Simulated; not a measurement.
Na2PdSe2:
```
CELL_PARAMETERS angstrom
      1.85562    -5.35203     0.00000
      1.85562     5.35203     0.00000
      0.00000     0.00000    11.32142
ATOMIC_POSITIONS crystal
  Na 0.43645 0.56355 0.37271
  Na 0.56355 0.43645 0.87271
  Na 0.82429 0.17571 0.09323
  Na 0.17571 0.82429 0.59323
  Pd 0.13520 0.86480 0.25156
  Pd 0.86480 0.13520 0.75156
  Se 0.72228 0.27772 0.37260
  Se 0.27772 0.72228 0.87260
  Se 0.54680 0.45320 0.13190
  Se 0.45320 0.54680 0.63190
```

Relaxed with r²SCAN.

Task: Give charges and volumes of the independent atoms from Bader basins, r²SCAN (plane waves, PAW).

Result: 

| atom | Bader charge (e) | Bader volume (Å³) |
|---|---|---|
| Na1 | +0.84 | 9.7 |
| Na3 | +0.86 | 10.1 |
| Pd5 | +0.01 | 23.3 |
| Se7 | -0.86 | 34.8 |
| Se9 | -0.85 | 34.6 |

Space group Cmc2_1. The first step of the workflow began from a Materials Project structure, measured or hypothetical; the Crystallography Open Database copy checked does not list it. Its standing as an ambient phase is unchecked. Symmetry was held in the r²SCAN relaxation; its stability against distortions is not shown here. No spin polarisation was allowed.

Potentials: the later of the program's two PAW sets.
